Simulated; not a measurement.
Be5Pt in space group F-43m (No. 216; Be on 4c, Be on 16e, Pt on 4a) under volume change, PBEsol in a plane-wave PAW code, atoms relaxed at each volume in a fixed cubic cell.

| V (Å³/atom) | E − E(relaxed) (meV/atom) | P (GPa) | gap on the k-mesh (eV) |
|---|---|---|---|
| 7.946 | 44.8 | 19.74 | 0.21 |
| 8.208 | 18.9 | 12.17 | 0.19 |
| 8.470 | 4.5 | 5.64 | 0.18 |
| 8.732 | 0.0 | 0.00 | 0.16 |
| 8.994 | 4.1 | -4.86 | 0.11 |
| 9.256 | 15.5 | -9.06 | 0.05 |
| 9.518 | 33.4 | -12.69 | 0.00 |

**Question.** What does a third-order Birch–Murnaghan fit give for V₀, B₀ and B′?

**Answer.** V₀ = 8.73 Å³/atom, B₀ = 174 GPa, B′ = 3.9.

The first step of the workflow began from a Materials Project structure, measured or hypothetical; the Crystallography Open Database copy checked does not list it. With Be and Pt taken as one species the cell has the higher symmetry Fd-3m, that of the cubic Laves phase, of which this structure (AuBe₅ type) is an ordered variant. Its standing as an ambient phase is unchecked. Symmetry was held in the PBEsol relaxation; its stability against distortions is not shown here. No spin polarisation was allowed. Scalar-relativistic: spin–orbit coupling is off unless named, which matters more the heavier the elements.

Potentials: the later of the program's two PAW sets.
